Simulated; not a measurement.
Molecular dynamics on a 1×1×1 supercell (3 atoms) of MoS2 (R-3m), relaxed with r2SCAN+rVV10. Forces come from PBEsol: constant energy and volume (NVE), velocities drawn at 1700 K, steps of 2 fs. Spin polarisation is off, nuclei are classical, and the run is far too short for thermal averages.

```yaml
crystal:
  lattice:
    - [1.5965478212, 0.9217673143, 6.0769183289]
    - [-1.5965478212, 0.9217673143, 6.0769183289]
    - [0.0, -1.8435346286, 6.0769183289]
  atoms:
    - { symbol: Mo, position: [0.0, 0.0, 0.0] }
    - { symbol: S, position: [0.7525775323, 0.7525775323, 0.7525775323] }
    - { symbol: S, position: [0.2474224677, 0.2474224677, 0.2474224677] }
kpoints:
  mp_grid: { grid: [6, 6, 6] }
hamiltonian:
  xc: pbesol
scf:
  occupations: { method: fermi_dirac, width: 0.146 }
md:
  ensemble: nve
  temperature: 1700
  timestep: 2.0
  n_steps: 20
  initial_velocities: maxwell_boltzmann
  seed: 6768
```

Command: `dft run input.yaml --threads 4 --pin off --max-ram 3686MiB --backend cpu --events-out ev --progress --plain --runs-dir out`. Wall time 35 s on 4 threads of Arm Neoverse V1, with other jobs on the host; peak host memory 0.49 GiB.

```tsv
step	t (fs)	T (K)	free energy F from step 0 (meV/atom)	kinetic energy (meV/atom)	largest force (eV/Å)
0	0	1700	0.0	146.5	0.06
1	2	1672	2.4	144.0	0.54
2	4	1581	10.2	136.3	1.08
3	6	1433	23.1	123.5	1.62
4	8	1236	40.1	106.5	2.14
5	10	1007	59.9	86.8	2.62
6	12	766	80.8	66.0	3.05
7	14	534	100.9	46.0	3.41
8	16	335	118.2	28.9	3.69
9	18	188	131.0	16.2	3.89
10	20	109	137.8	9.3	3.98
11	22	104	138.2	9.0	3.97
12	24	176	132.0	15.1	3.86
13	26	313	120.1	27.0	3.64
14	28	501	103.8	43.2	3.32
15	30	717	85.0	61.8	2.91
16	32	937	66.0	80.7	2.44
17	34	1137	48.6	98.0	1.93
18	36	1298	34.7	111.9	1.42
19	38	1406	25.3	121.1	0.96
20	40	1453	21.2	125.2	0.72
```

The temperature starts at 1700 K, is lowest at step 11 (104 K, 22 fs) and ends at 1453 K. The atoms start on their lattice sites with kinetic energy alone, so much of it first passes into potential energy. The conserved energy stays within 0.73 meV an atom. 

Positions (Å) and forces (eV/Å) at step 20:
```
Mo  -0.043  -0.006  -0.001     0.713   0.108  -0.008
S    0.069   0.062  13.731    -0.372  -0.445  -0.106
S    0.061  -0.045   4.501    -0.341   0.338   0.115
```
